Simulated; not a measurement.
SiO2 (space group P6_322)

```
CELL_PARAMETERS angstrom
      5.06143     0.00000     0.00000
     -2.53071     4.38332     0.00000
      0.00000     0.00000     8.59523
ATOMIC_POSITIONS crystal
  Si 0.66667 0.33333 0.93716
  Si 0.33333 0.66667 0.43716
  Si 0.66667 0.33333 0.56284
  Si 0.33333 0.66667 0.06284
  O  0.00000 0.41383 0.00000
  O  0.58617 0.00000 0.50000
  O  0.58617 0.58617 0.00000
  O  0.00000 0.58617 0.50000
  O  0.41383 0.00000 0.00000
  O  0.41383 0.41383 0.50000
  O  0.66667 0.33333 0.75000
  O  0.33333 0.66667 0.25000
```

The slice is a (1 -1 0 0) plane (indices of the conventional cell) through the point (0.586, 0.586, 0.000) (fractional), spanned by u = [110] and v = [001] in vectors of this cell: u (5.06 Å) and v (8.60 Å, at 90° to u). It covers one period; positions are fractions (u, v).

All values below come from PBEsol (plane waves to 420 eV, PAW, scalar-relativistic). k mesh 6×6×3. Inside the PAW spheres the values are not all-electron values, and peaks at nuclei hang on which shells count as valence. SiO2 was relaxed with its symmetry unable to fall. This structure of SiO2 comes from the Materials Project and wasn't matched to a measured cell, so whether it has been observed is unchecked; the measured ambient cells at hand have space group No. 92 or 136 or 152 or 180.

Three fields on this plane, each scaled to ten steps between its own extremes (0 low, 9 high; the total valence density on a logarithmic scale, the potential cut 8 eV below its top; x marks points blanked near nuclei; v = 0 in the bottom row):

Map A
```
|xxx97400000000158xx|
|xx9863000000001479x|
|9986410000000002578|
|5553200000000000234|
|1110000000000000001|
|0000000000000000000|
|0000000000000000000|
|1000000000000000111|
|0000000000000000000|
|0000000000000000000|
|0000000000000011100|
|1000000000012455543|
|4100000000025789987|
|630000000004799xxx8|
|74000000001589xxxxx|
|84000000001589xxxxx|
|74000000001589xxxxx|
|630000000004799xxx8|
|4100000000025789987|
|1000000000012455543|
|0000000000000011100|
|0000000000000000000|
|0000000000000000000|
|1000000000000000111|
|0000000000000000000|
|0000000000000000000|
|1110000000000000001|
|5553200000000000234|
|9986410000000002578|
|xx9863000000001479x|
|xxx97400000000158xx|
|xxx98400000000158xx|
```

Map B
```
|xxx01344444566520xx|
|xx1024444455677402x|
|0002455555567897400|
|2335555555668999753|
|6666666555678999976|
|7777766656678899877|
|6777766656677887766|
|6777766666677777666|
|7888766656677777666|
|8998776656667777777|
|9998766555666665668|
|8998766555555432236|
|5898765555543200001|
|157765544443102xxx0|
|03666544444201xxxxx|
|02565544443203xxxxx|
|03666544444201xxxxx|
|157765544443102xxx0|
|5898765555543200001|
|8998766555555432236|
|9998766555666665668|
|8998776656667777777|
|7888766656677777666|
|6777766666677777666|
|6777766656677887766|
|7777766656678899877|
|6666666555678999976|
|2335555555668999753|
|0002455555567897400|
|xx1024444455677402x|
|xxx01344444566520xx|
|xxx11344444556412xx|
```

Map C
```
|xxx20000000000002xx|
|xx7200000000000027x|
|9731000000000000137|
|2110000000000000011|
|0000000000000000000|
|0000000000000000000|
|0000000000000000000|
|0000000000000000000|
|0000000000000000000|
|0000000000000000000|
|0000000000000000000|
|0000000000000012210|
|0000000000000148962|
|100000000000029xxx5|
|10000000000003xxxxx|
|10000000000002xxxxx|
|10000000000003xxxxx|
|100000000000029xxx5|
|0000000000000148962|
|0000000000000012210|
|0000000000000000000|
|0000000000000000000|
|0000000000000000000|
|0000000000000000000|
|0000000000000000000|
|0000000000000000000|
|0000000000000000000|
|2110000000000000011|
|9731000000000000137|
|xx7200000000000027x|
|xxx20000000000002xx|
|xxx20000000000001xx|
```

**Question.** Assign the maps to these fields: density of the lowest conduction band (whole band as if filled, smooth part); density of the highest valence band (whole band, smooth part); electron localisation function (ELF).

**Answer.** A is the electron localisation function (ELF); B is the density of the lowest conduction band (whole band as if filled, smooth part); C is the density of the highest valence band (whole band, smooth part).
